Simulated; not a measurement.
Data:

MgS:
```
MgS
1.0
    0.00000     2.59090     2.59090
    2.59090     0.00000     2.59090
    2.59090     2.59090     0.00000
Mg S
1 1
Direct
  0.00000   0.00000   0.00000
  0.50000   0.50000   0.50000
```

This is the PBEsol-relaxed structure.

Q: All from DFT-PBEsol with PAW potentials, unless another level is named. Predict the Poisson's ratio.

A: 0.22.

Q: Predict the elastic constants (relaxed ions, GPa).

A: C11 = 153, C12 = 40.9, C44 = 54.2.

Space group Fm-3m (rock salt). Symmetry was held in the PBEsol relaxation; phonons on a q-mesh show no instability.

Potentials: the earlier of the program's two PAW sets. The files were generated under PBE; for other functionals the program regenerates the frozen cores, and for LDA and PBEsol the local potential too.
